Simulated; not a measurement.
Formation energies at 0 K from DFT-r²SCAN with PAW potentials, against the elements in the same set-up, with no fitted corrections:

```csv
phase,ΔH_f (eV/atom)
"Fe11Si5, Pm-3m (Pearson symbol cP16)",-0.167
"FeSi2, P4/mmm (Fe on 1c, Si on 2g)",-0.213
"FeSi, P2_13 (Fe on 4a, Si on 4a)",-0.275
"Fe2Si, P-3m1 (Fe on 2d, Fe on 1b, Fe on 1a, Si on 2d)",-0.194
```

Task: Is Fe3Si, Fm-3m (Fe on 8c, Fe on 4b, Si on 4a) stable against these phases and the elements? Estimate its formation energy too.

Result: Its ΔH_f is -0.201 eV/atom. The lowest competing mixture is 0.75 Fe2Si + 0.25 Fe (fractions of atoms) at -0.145 eV/atom, so it lies 56 meV/atom below it and is stable within this set. The full set behind this holds at least three quarters of the ordered compounds of these elements in the selection from the Crystallography Open Database that was checked; others could change the result.

Spin orders computed, not proven ground states: Fe3Si, Fm-3m (Fe on 8c, Fe on 4b, Si on 4a) ferromagnetic; Fe11Si5, Pm-3m (Pearson symbol cP16) ferromagnetic; FeSi2, P4/mmm (Fe on 1c, Si on 2g) ferromagnetic; FeSi, P2_13 (Fe on 4a, Si on 4a) ferromagnetic; Fe2Si, P-3m1 (Fe on 2d, Fe on 1b, Fe on 1a, Si on 2d) ferrimagnetic. Standing as an ambient phase not checked: Fe3Si, Fm-3m (Fe on 8c, Fe on 4b, Si on 4a); Fe11Si5, Pm-3m (Pearson symbol cP16); FeSi2, P4/mmm (Fe on 1c, Si on 2g); Fe2Si, P-3m1 (Fe on 2d, Fe on 1b, Fe on 1a, Si on 2d). All cells were relaxed under the symmetry of their starts (and spin orders); stability against distortions was not tested throughout.

Potentials: the later of the program's two PAW sets.

Formation energies count from the lowest solids of the elements computed at the same level, not from gases.
